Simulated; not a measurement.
Ga in space group P2_1/m (No. 11; Ga on 2e) at seven volumes, plane-wave PAW PBEsol, shape and atoms relaxed at each. One row is withheld.

```
V (Å³/atom)  P (GPa)
-----------  -------
16.312          7.36
16.850          4.47
17.388          2.05
17.926          0.05
18.463             ?
19.001         -3.00
19.539         -4.17
```

Q: Fit the shown pressures and predict the withheld one.

A: Third-order Birch–Murnaghan: P = (3/2)B₀(x^(7/2) − x^(5/2))[1 + (3/4)(B′ − 4)(x − 1)] with x = (V₀/V)^(2/3). Least squares on the six rows gives V₀ = 17.941 Å³/atom, B₀ = 60.65 GPa, B′ = 5.10. At V = 18.463, x = 0.9811 and P = -1.62 GPa. The run itself gave -1.58 GPa.

The workflow started from a Materials Project entry (that database holds measured and hypothetical structures alike); the Crystallography Open Database files this formula in space group No. 63, but the cells were not matched. It is not the phase usual at ambient conditions (space group No. 64). The cell lies within 0.15 Å of space group Cmcm, so the lower symmetry may be a remainder of the relaxation. The cell keeps a stress of up to 0.2 GPa. The cell was relaxed with PBEsol under the symmetry of its start; its stability against distortions is not shown here.

Potentials: the earlier of the program's two PAW sets. The files were generated under PBE; for other functionals the program regenerates the frozen cores, and for LDA and PBEsol the local potential too.
